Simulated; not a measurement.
CmPd₃ (AuCu3-type structure)

Level of theory: DFT, LDA, scalar-relativistic, collinear spin; plane waves to 420 eV with PAW datasets, Γ-centred 8×8×8 mesh, 0.05 eV Gaussian smearing. The datasets are the program's generated set soft_2.

```yaml
crystal:
  lattice:
    - [4.06953, 0.00000, 0.00000]
    - [0.00000, 4.06953, 0.00000]
    - [0.00000, 0.00000, 4.06953]
  atoms:
    - { symbol: Cm, position: [0.00000, 0.00000, 0.00000] }
    - { symbol: Pd, position: [0.00000, 0.50000, 0.50000] }
    - { symbol: Pd, position: [0.50000, 0.50000, 0.00000] }
    - { symbol: Pd, position: [0.50000, 0.00000, 0.50000] }
```

The start was a prototype's sites filled with these elements; the Crystallography Open Database holds the compound in this structure.

Magnetic state: ferromagnetic, site spin moments Cm 6.55; Pd 0.06 μB.

The run above is the reference. The same cell was run again with other input settings; several of them aren't fit for production, so the rows show the settings' effect and aren't properties of the material.

| keys changed | outcome | ΔE (meV/atom) | P (GPa) | gap on the mesh (eV) | cell moment (μB) | largest force component (eV/Å) | SCF iterations | rough core-seconds | new warnings |
| --- | --- | --- | --- | --- | --- | --- | --- | --- | --- |
| none (reference) | converged | 0.0 | -2.9 | metal | 6.98 | 0.000 | – | – | – |
| hamiltonian.hubbard: {"sites": [{"species": "Cm", "l": "f", "u_eff": 1.0}], "double_counting": "fll"}; scf.convergence.dr2_threshold: 1e-06 | converged | – | -2.3 | metal | 6.99 | 0.000 | 10 | 30 | filled band counts differ across k points; force scf threshold loose; stress scf threshold loose |
| hamiltonian.hubbard: {"sites": [{"species": "Pd", "l": "d", "u_eff": 4.0}], "double_counting": "amf"}; basis.ecutwfc: 420 → "500 eV" | converged | – | -2.9 | metal | 6.98 | 0.000 | 19 | 60 | filled band counts differ across k points |
| scf.occupations.method: "gaussian" → "fermi_dirac"; scf.occupations.width: 0.05 → 0.005 | converged | 0.0 | -2.9 | metal | 7.00 | 0.000 | 12 | 40 | – |

ΔE is the energy with the smearing extrapolated to zero. It is left out where the change alters the Hamiltonian or the spin treatment. The varied runs start from atomic densities (corrected by the program's trained start where that serves), with the default search for lower states unless a row changes it, while the reference went on from a saved state, so a magnet may end in another state whatever the setting.

Q: What happens with these changes: scf.lower_state_search: "off"; kpoints.mp_grid.shift: [0.5, 0.5, 0.5]?

A: outcome converged, ΔE (meV/atom) 4.5, P (GPa) -2.8, gap on the mesh (eV) metal, cell moment (μB) 7.03, largest force component (eV/Å) 0.000, SCF iterations 19, rough core-seconds 25.

Around-mean-field double counting counts from each spin's mean occupation, so it hardly shifts a half-filled, fully polarised shell: those rows don't show that a U is idle.

1 further run (cut off, refused for memory, with changed atoms or starts, or in doubt) is left out.

At this volume the pressure is -2.9 GPa, so the search was stopped short, and this level's equilibrium lies at a smaller volume.

Of the reference: Without a U the 5f levels of Cm lie too near the Fermi level, so their share of the states there, and what hangs on it, is overstated. These numbers lack spin–orbit coupling. The run wasn't fully tested for a lower electronic state. Site moments are of spin, integrated over atomic spheres. Only parallel moments were tried, so the real magnetic order may be another.
